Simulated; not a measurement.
MgTe (P6_3mc), relaxed with PBE (plane waves, PAW): a = 4.606 Å, b = 4.606 Å, c = 15.012 Å, α = 90.00°, β = 90.00°, γ = 120.00°.

gap (eV): 2.35
B₀ by P(V) fit (GPa): 33.9

Question: The same phase is relaxed and computed with HSE06 in the same code. What are the cell and these values now?

Answer: a = 4.576 Å, b = 4.576 Å, c = 14.899 Å, α = 90.00°, β = 90.00°, γ = 120.00°.

- gap (eV): 3.29
- B₀ by P(V) fit (GPa): 37.0

Built on a structure type that need not be the filed one of that space group: MgTe, P6_3mc (Mg on 2a, Mg on 2b, Te on 2a, Te on 2b). Standing as an ambient phase not checked: MgTe, P6_3mc (Mg on 2a, Mg on 2b, Te on 2a, Te on 2b). All cells were relaxed under the symmetry of their starts (and spin orders); stability against distortions was not tested throughout. Scalar-relativistic: spin–orbit coupling is off unless named, which matters more the heavier the elements.

Potentials: the later of the program's two PAW sets.

The program is a plane-wave DFT code.
